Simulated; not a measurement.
NaCl:
```yaml
crystal:
  lattice:
    - [0.00000, 2.73212, 2.73212]
    - [2.73212, 0.00000, 2.73212]
    - [2.73212, 2.73212, 0.00000]
  atoms:
    - { symbol: Na, position: [0.00000, 0.00000, 0.00000] }
    - { symbol: Cl, position: [0.50000, 0.50000, 0.50000] }
```

Tensor components refer to the Cartesian frame of this cell.

### Question
Give the high-frequency dielectric tensor and the Born effective charge tensors of the independent atoms from DFPT, DFT-LDA with PAW potentials.

### Answer

ε∞:
```
2.67  0.00  0.00
0.00  2.67  0.00
0.00  0.00  2.67
```
Z* of atom 1 (Na), rows: field, columns: displacement, in e:
```
1.07  0.00  0.00
0.00  1.07  0.00
0.00  0.00  1.07
```
Z* of atom 2 (Cl), rows: field, columns: displacement, in e:
```
-1.07   0.00   0.00
 0.00  -1.07   0.00
 0.00   0.00  -1.07
```

Space group Fm-3m (rock salt). The cell was relaxed with LDA under the symmetry of its start; phonons on a q-mesh show no instability.

Potentials: the later of the program's two PAW sets.
